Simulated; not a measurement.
VO₂:
```yaml
crystal:
  lattice:
    - [2.88398, 0.00000, 0.00000]
    - [-1.44199, 2.49760, 0.00000]
    - [0.00000, 0.00000, 5.51930]
  atoms:
    - { symbol: V, position: [0.00000, 0.00000, 0.00000], spin: 1.0 }
    - { symbol: O, position: [0.33333, 0.66667, 0.18048] }
    - { symbol: O, position: [0.66667, 0.33333, 0.81952] }
```

This is the PBE-relaxed structure.

Question: All from DFT-PBE with PAW potentials, unless another level is named. Give the electronic character.

Answer: metallic (no gap).

Question: Give the formation energy from the elements (no fitted shifts).

Answer: -2.18 eV/atom.

Question: What about the density of states at the Fermi level?

Answer: 0.66 states/eV per atom (mean over ±0.08 eV).

Space group P-3m1 (CdI2 type). A made-up cell: these elements were put on the sites of a structure type; neither database checked (COD, Materials Project) lists it. COD files the formula under space group No. 10, 12, 14, 136, so this cell is another polymorph or a model. Its standing as an ambient phase is unchecked. The PBE relaxation kept the symmetry of its start; its stability against distortions is not shown here. Magnetic state: ferromagnetic, chosen from 4 collinear starts compared on coarse meshes (ties went to the first, and starts can fall back to one state), not a proven ground state. No Hubbard U is applied. A crystal of weakly bound layers computed without a dispersion correction: the cell and the soft elastic constants depend strongly on that. The compound may be a true metal, but semilocal functionals without U, or a wrong spin order, can also close a gap. The references are the lowest solids computed at this level, not always the standard phases (solids in place of the gases).

Potentials: the later of the program's two PAW sets.
